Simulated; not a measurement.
Values for one crystal, relaxed and computed with LDA (plane waves, PAW); other levels are named.

```yaml
volume_per_atom: 12.82 Å³
band_gap: 2.02 eV (indirect)
mechanical_stability: stable (all eigenvalues of C positive)
Vibrational entropy at 300 K: 20.6 J/(K·mol of atoms)
Elastic constants (relaxed ions, GPa): C11 = 377, C12 = 121, C44 = 67.9
Young's modulus: 231 GPa
Static dielectric constant ε0 (ions relaxed, cell fixed): 26.7
```

**Question.** Which compound is it?
A. SrTe, rock salt
B. CeO2, fluorite
C. BiClO, P4/nmm (Bi on 2c, Cl on 2c, O on 2a)
D. LaOF, P4/nmm (La on 2c, O on 2b, F on 2a)

**Answer.** B, CeO2, fluorite

Space group Fm-3m (fluorite). Symmetry was held in the LDA relaxation; phonons on a q-mesh show no instability. The run is not spin-polarised. The 4f shell is in the valence. No Hubbard U is applied. Spin–orbit coupling is left out wherever it is not named.

Potentials: the later of the program's two PAW sets.
